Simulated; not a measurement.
Input file for the unnamed code:

Unnamed-code input:
```yaml
crystal:
  lattice:
    - [6.4700784111, 1.9174006843, 0.0]
    - [-6.4700784111, 1.9174006843, 0.0]
    - [-6.1202945311, 0.0, 7.7419965458]
  atoms:
    - { symbol: Y, position: [0.7603196132, 0.2396803868, 0.6486335047] }
    - { symbol: Y, position: [0.2396803868, 0.7603196132, 0.3513664953] }
    - { symbol: Y, position: [0.4368881837, 0.5631118163, 0.1460734725] }
    - { symbol: Y, position: [0.5631118163, 0.4368881837, 0.8539265275] }
    - { symbol: S, position: [0.0, 0.0, 0.0] }
    - { symbol: S, position: [0.1737950208, 0.8262049792, 0.7839852203] }
    - { symbol: S, position: [0.8262049792, 0.1737950208, 0.2160147797] }
    - { symbol: N, position: [0.6434602066, 0.3565397934, 0.3615078516] }
    - { symbol: N, position: [0.3565397934, 0.6434602066, 0.6384921484] }
kpoints:
  mp_grid: { grid: [8, 8, 4] }
basis: { xc_grid: 2 }
hamiltonian:
  xc: pbe
  pseudopotentials: { kind: paw }
scf:
  occupations: { method: gaussian, width: 0.01 }
relax:
  f_tol: 0.01
  max_steps: 60
  cell: { stress_tol: 0.008 }
output: { eigenvalues: true }
```

Output (shortened):

```
Relaxation: its limit of steps is 60 (relax.max_steps)
basis.fft_grid_basis auto: the FFT boxes are laid along the combinations [[1, 1, 0], [0, 1, 0], [1, 0, 1]] of the cell's own vectors, 3.835, 6.748 and 7.984 Å …
Pseudopotentials: kind: paw
Pseudopotential: Y, paw, valence charge 11
Pseudopotential: S, paw, valence charge 6
Pseudopotential: N, paw, valence charge 5
Functional definition: PBE
Crystal: 9 atoms, lattice volume = 192.090 Å³
Basis set: ecut = 420 eV, 3779 PW (Γ), FFT grids on a1+a2, a2, a1+a3, exchange–correlation on 54×96×108 points (8 copies of the dense FFT grid, shifted against one another)
Bands: 45, of which v1, the nominal top of the filled ones, is band 36 counted from 1 (35 counted from 0)
Symmetry: 4 space group operations
Space group: C2/m (ITA 12), of the structure as read, at distance tolerance 5.8e-5 Å
k-points: 78 of 256
Initial wavefunctions: pseudopotential atomic-orbital guess
Eigensolver: davidson
Functional: x = pbe(κ = 0.804, μ = 0.2195149727645171), c = pbe(β = 0.06672455060314922)
all-band conjugate gradients solve this SCF's bands
SCF 1 converged in 7 iterations: F = -18886.572229 eV  dr2 = 2.92e-8
relax step   1: F+E_penalty+E_count = -18886.57222933 eV  Δ(F+E_penalty+E_count) = +0.000e0 eV  max|allowed force component| = 2.861e-3 eV/Å  Δτ_max = 0.0000 Å  P = +0.006 GPa  Ω = 192.090 Å³  (7 SCF iters, dr2 threshold 1.00e-7 eV, accepted)
density extrapolation: transplant  |δρ|_rms = 3.063e-2 e/Å³  SAD shift = 8.805e-4 e/Å³
Crystal: 9 atoms, lattice volume = 192.123 Å³
Initial density: handed on by an earlier stage of this run
Initial wavefunctions: those handed on with the density
SCF 2 converged in 6 iterations: F = -18886.572212 eV  dr2 = 5.35e-10
relax step   2: F+E_penalty+E_count = -18886.57221220 eV  Δ(F+E_penalty+E_count) = +1.713e-5 eV  max|allowed force component| = 6.081e-3 eV/Å  Δτ_max = 0.0012 Å  P =  0.000 GPa  Ω = 192.123 Å³  energy of the carried Pulay correction = -1.950e-5 eV  (6 SCF …
Crystal: 9 atoms, lattice volume = 192.123 Å³
Initial wavefunctions: pseudopotential atomic-orbital guess (no wavefunctions were taken with the density)
SCF 3 converged in 7 iterations: F = -18886.572229 eV  dr2 = 2.28e-12
relax step   3: F+E_penalty+E_count = -18886.57222851 eV  Δ(F+E_penalty+E_count) = -1.631e-5 eV  max|allowed force component| = 6.084e-3 eV/Å  Δτ_max = 0.0000 Å  P = +0.000 GPa  Ω = 192.123 Å³  stress off target by 4.07e-3 GPa  SCF on the basis re-selected at …
SCF converged after 7 iterations
Free energy (F): -18886.572229 eV
Harris-Foulkes:  -18886.572229 eV  (|F-HF|=3.64e-12)
Internal energy: -18886.572229 eV  (E = F + TS)
E sigma→0 (E₀):  -18886.572229 eV
Fermi energy:    8.645424 eV
--- Per-component energies (eV) ---
  E_band       = -446.346357
  E_kinetic    = 1807.948715
  E_local      = -3642.012488  (includes V_loc(G=0)·N_el)
  E_nonlocal   = 374.627478
  E_hartree    = 1249.677519
  E_xc         = -1112.470019
  E_vxc        = -1221.289697  (∫ρ·V_xc dr)
  E_paw        = -13356.162553  (= ΣΔE_a)
  E_vpaw       = -264.975604  (= ΣTr[D̂ρ^β])
  E_aug_tail   = 0.000203  (compensation charges beyond the density's cutoff)
  E_ewald      = -4208.181084
  E_smearing   =  0.000000  (= −TS)
  E_closure    = 0.000000  (closes the sum)
  Σ components = -18886.572229   (vs F -18886.572229, Δ=0.00e0)
--- Forces (eV/Å), atoms counted from 1 ---
  atom   1  Y     -0.00321225     0.00000000     0.00608370
  atom   2  Y      0.00321225     0.00000000    -0.00608370
  atom   3  Y     -0.00097997     0.00000000    -0.00213468
  atom   4  Y      0.00097997     0.00000000     0.00213468
  atom   5  S      0.00000000     0.00000000     0.00000000
  atom   6  S     -0.00194821     0.00000000     0.00116231
  atom   7  S      0.00194821     0.00000000    -0.00116231
  atom   8  N      0.00121221     0.00000000     0.00229370
  atom   9  N     -0.00121221     0.00000000    -0.00229370
  max |Σ_I F_I| component: 4.34e-19 eV/Å
--- Stress (GPa, compression-positive) ---
        0.000966       0.000000       0.003642
        0.000000      -0.000598       0.000000
        0.003642       0.000000      -0.000200
  P = ⅓ Tr σ = 0.0001 GPa (0.001 kbar)
  The stress holds the Pulay correction. Without it, at fixed plane waves, as pw.x and ABINIT print it: P = -0.0921 GPa
  The stress includes an estimate of the error left by incomplete SCF convergence (largest component  0.0000 GPa; it does not cover the PAW one-centre terms).
--- Band table (eV; the first three rows and the last of 78) ---
  k-point 0: bands = ["-33.5828", "-33.5775", "-32.9618", "-32.9086", "-13.7911", "-13.7077", "-13.7046", "-13.6827", "-13.6273", "-13.6261", "-13.2924", "-13.1161", "-13.0432", "-12.9487", "-12.8419", "-12.7973", "-4.5839", "-3.6920", "-3.6520", "-3.2900", …
  k-point 1: bands = ["-33.5827", "-33.5776", "-32.9618", "-32.9086", "-13.7950", "-13.7086", "-13.7022", "-13.6701", "-13.6272", "-13.6264", "-13.2977", "-13.1221", "-13.0411", "-12.9484", "-12.8450", "-12.7975", "-4.5176", "-3.7611", "-3.6806", "-3.2564", …
  k-point 2: bands = ["-33.5826", "-33.5777", "-32.9618", "-32.9085", "-13.7985", "-13.7097", "-13.6982", "-13.6590", "-13.6269", "-13.6268", "-13.3031", "-13.1282", "-13.0392", "-12.9480", "-12.8478", "-12.7977", "-4.4364", "-3.8396", "-3.7120", "-3.2339", …
  k-point 77: bands = ["-33.5801", "-33.5801", "-32.9619", "-32.9086", "-13.7878", "-13.7391", "-13.6844", "-13.6591", "-13.6356", "-13.6190", "-13.2910", "-13.1341", "-13.0484", "-12.9479", "-12.8412", "-12.7965", "-4.3012", "-3.8116", "-3.7689", "-3.3592", …
  band table: 45 of 45 bands, residual norms ≤ 1.0e-3 eV
--- Relaxed structure (2 steps of the walk, 2 accepted, 1 SCFs on fresh bases) ---
  F+E_penalty+E_count = -18886.57222851 eV   max|allowed force component| = 6.084e-3 eV/Å   (the final SCF, on the basis selected at the relaxed cell)
to start a new deck from the relaxed geometry:
  cell:  # Å, volume = 192.1229 Å³
    - [6.469860869751206, 1.9172728462425503, 0.0005535194051159703]
    - [-6.469860869751206, 1.9172728462425503, -0.0005535194051159703]
    - [-6.119426417594587, 0.0, 7.743563948142974]
  atoms:
    - { symbol: Y, position: [0.7603940700452398, 0.23960592995476016, 0.6486238624859427] }
    - { symbol: Y, position: [0.23960592995476018, 0.7603940700452398, 0.3513761375140572] }
    - { symbol: Y, position: [0.4368587143430013, 0.5631412856569987, 0.1460966608958089] }
    - { symbol: Y, position: [0.5631412856569986, 0.4368587143430013, 0.8539033391041909] }
    - { symbol: S, position: [0.0, 0.0, 0.0] }
    - { symbol: S, position: [0.17390477528700954, 0.8260952247129906, 0.7840383777794467] }
    - { symbol: S, position: [0.8260952247129905, 0.17390477528700954, 0.21596162222055312] }
    - { symbol: N, position: [0.6434055450267945, 0.3565944549732055, 0.36152258382491614] }
    - { symbol: N, position: [0.3565944549732056, 0.6434055450267944, 0.6384774161750837] }
```

Cost: roughly 90 core-seconds on shared cores.

The first step of the workflow began from a Materials Project structure, measured or hypothetical; the Crystallography Open Database copy checked does not list it. Whether it is the stable phase at ambient conditions was not checked. The PBE relaxation kept the symmetry of its start; whether a distortion lowers the energy is not shown. The run is not spin-polarised. Spin–orbit coupling is left out wherever it is not named.

Potentials: the later of the program's two PAW sets.

The unnamed code is a plane-wave DFT program.
